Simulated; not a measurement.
Consider the following.

CaTiO₃:
```xyz
5
Lattice="3.8821 0.0000 0.0000 0.0000 3.8821 0.0000 0.0000 0.0000 3.8821" Properties=species:S:1:pos:R:3 pbc="T T T"
Ca     1.9411     1.9411     1.9411
Ti     0.0000     0.0000     0.0000
O      0.0000     0.0000     1.9411
O      0.0000     1.9411     0.0000
O      1.9411     0.0000     0.0000
```

This is the PBE-relaxed structure.

Task: All from plane-wave PAW PBE, unless another level is named. Estimate the smallest direct gap on the standard path.

Result: 2.35 eV.

Task: And the electron effective mass, band 2 of 3 at the edge?

Result: 0.39 along [100], 0.62 along [110], 0.52 along [111] (mₑ).

Task: Predict the electron effective mass, band 1 of 3 at the edge.

Result: 5.9 along [100], 0.86 along [110], 0.67 along [111] (mₑ).

Space group Pm-3m (cubic perovskite). The workflow started from an entry of the Crystallography Open Database (COD), which files this formula under 5 space groups. Whether it is the stable phase at ambient conditions was not checked. Symmetry was held in the PBE relaxation; whether a distortion lowers the energy is not shown. No spin polarisation was allowed.

Potentials: the later of the program's two PAW sets.
